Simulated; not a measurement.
According to PBE+D3(BJ) (plane waves, PAW), BeSnN₂ in the trigonal phase (R-3m; Be on 3a, Sn on 3b, N on 6c) relaxes to a = 3.040 Å, c = 14.365 Å. Be has 6 nearest neighbours from 2.07 Å (octahedral); Sn has 6 nearest neighbours from 2.19 Å (octahedral); N has 6 nearest neighbours from 2.07 Å (octahedral). Against the elements it lies at 14 kJ/mol of atoms, with no fitted shifts.

The Kohn–Sham gap is 1.62 eV (indirect). Gap from PBE+D3(BJ) with spin–orbit coupling: 1.62 eV. The electron mass is 0.32, 0.32, 0.75 mₑ (principal values).

An equation-of-state fit gives a bulk modulus of 196 GPa.

The start of the workflow was typed in or built on a structure type; neither database checked (COD, Materials Project) lists it. Whether it is the stable phase at ambient conditions was not checked. The cell was relaxed with PBE+D3(BJ) under the symmetry of its start; whether a distortion lowers the energy is not shown. The references are the lowest solids computed at this level, not always the standard phases (solids in place of the gases). Spin–orbit coupling is left out wherever it is not named.

Potentials: the later of the program's two PAW sets.
